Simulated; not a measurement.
# Structure map: energy, volume and gap of polymorphs

Candidates compared on computed values. Relaxing one composition in several structure types shows which are competitive, which pressure would favour, and how volume and gap change with structure.

SiO2, P3₂21 hP9 serves as the reference. The reference is the lowest phase computed, which need not be the stable form in nature.

### Data

Methods, by column: energy: r²SCAN, total energy at 0 K with the change to a 700 eV cutoff added (comparable within one formula alone); volume per atom: r²SCAN, relaxed cell; gap: r²SCAN; bulk modulus: r²SCAN, equation-of-state fit.

The figures follow from the printed values by these rules: ΔE = E − E_ref; ΔV = V − V_ref; temperature scale ΔE/k_B = 11.605 K/meV × ΔE.

```
crystal                     E (eV/atom)  V (Å³/atom)  gap (eV)  B₀ (GPa)  ΔE (meV/atom)  ΔV (Å³/atom)  ΔE/k_B (K)
--------------------------  -----------  -----------  --------  --------  -------------  ------------  ----------
SiO2, P6₄22 hP9                −593.358        13.65      6.29       144           11.0          1.03         130
SiO2, rutile                   −593.226         7.79      6.51       296          143.0         −4.83        1700
SiO2, P3₂21 hP9, reference     −593.369        12.62      6.60      39.3            0.0          0.00           0
SiO2, I4/mmm tI24              −593.346        17.42      6.08       137           23.0          4.80         270
```

Runs started from generated or typed cells of the structure named: SiO2, rutile. No claim is made that this is a known or stable phase: SiO2, I4/mmm tI24. Known as high-pressure phases, here at zero pressure: SiO2, rutile. Known as high-temperature phases, here as static cells: SiO2, P6₄22 hP9 (β-quartz). Its symmetry was held, also under compression, which keeps the SiO₄ tetrahedra from tilting towards the P3₂21 form (α-quartz), so its bulk modulus is that of the constrained cell and far too stiff for the real material. Dynamically unstable, with imaginary phonons beyond 50i cm⁻¹ at the level named: SiO2, I4/mmm tI24 (r²SCAN). Its bulk modulus, too, is that of a cell held in its symmetry, where the tetrahedra can't tilt freely, and says little about how stiff a relaxed framework would be. Spin–orbit coupling is left out unless named.

### Worked example

Arithmetic for SiO2, rutile:

- ΔE = 1000 × (−593.226 − (−593.369)) = 143.0 meV/atom
- ΔV = 7.79 − 12.62 = −4.83 Å³/atom
- ΔE/k_B: 11.605 × 143.0 = 1700 K

### Result

Ranking by ΔE, lowest first: SiO2, P3₂21 hP9 (0.0 ± 5.0), SiO2, P6₄22 hP9 (11.0 ± 5.0), SiO2, I4/mmm tI24 (23.0 ± 5.0), SiO2, rutile (143.0 ± 5.0). The ± follows from allowances picked for this note (energy 0.004 eV/atom, 3 meV/atom on the figure itself), carried to first order and added in quadrature, each row's own inputs moving alone; ≈ joins neighbours closer than their two ± added in quadrature.

Pareto front for low ΔE and low volume per atom: SiO2, P3₂21 hP9 (0.0, 12.62); SiO2, rutile (143.0, 7.79). The reference is on the front.

Denser than the reference, so favoured by pressure; with fixed volumes the enthalpies cross at P ≈ 0.1602 ΔE/|ΔV|: SiO2, rutile 0.1602 × 143.0/4.83 = 4.7 GPa. Each is against the reference alone, so another phase may come first, and differences in compressibility move them.

### Caveats

Vibrational free energy is left out, and phases that were not computed could lie lower. Rows are a sample of the computed phases of this formula. Limits of the draw: a spread of over 30 meV/atom, none over 0.9 eV/atom above the reference, within 8 meV/atom of the lowest or within 3 meV/atom of a neighbour. As a rule kept out of such tables: 4f compounds, open-shell compounds run without a Hubbard term, cells close to a higher symmetry, and runs set to a pressure or over 12 % in volume from the crystal's fullest run.
